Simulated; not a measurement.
# How far is this BeB2 from the hull?

Method: DFT PBE, scalar-relativistic, plane waves, PAW. Settings: cutoff 420 eV, Γ-centred meshes spaced at most about 0.3 Å⁻¹, and about 0.25 Å⁻¹ or finer for metals (2π included), Gaussian smearing. No spin polarisation.

Formation energies are uncorrected and refer to the elements' standard structures at the same level.

Temperature and zero-point effects are left out.

The competitors are the elements and 2 reference phases of this chemical system (from databases or known types: Be2B, Be4B), relaxed at the same level; other known phases may be missing.

The candidate was reached from: MB2-top type. Only a and b repeat, and vacuum parts the sheet from its images along c.

```yaml
crystal:
  periodic: [true, true, false]
  lattice:
    - [3.03646, 0.00000, 0.00000]
    - [-1.51823, 2.62965, 0.00000]
    - [0.00000, 0.00000, 24.94823]
  atoms:
    - { symbol: Be, position: [0.00000, 0.00000, 0.31201] }
    - { symbol: B, position: [0.33333, 0.66667, 0.28918] }
    - { symbol: B, position: [0.66667, 0.33333, 0.28918] }
```

Problem. Where does it stand against these competitors?

Solution. Not stable. Its formation energy is 0.231 eV/atom. The lowest competing mixture at this composition is this:

| phase | space group | source | share of atoms | ΔE_f (eV/atom) |
| --- | --- | --- | --- | --- |
| B | - | element | 0.5833 | 0.000 |
| Be4B | P4/nmm (No. 129) | Materials Project | 0.4167 | -0.016 |

The mixture lies at -0.007 eV/atom, and the candidate lies 0.24 eV/atom above it. The rivals are bulk phases, so the margin includes the cost of making a free sheet. It holds B–B nets (shortest 1.75 Å).
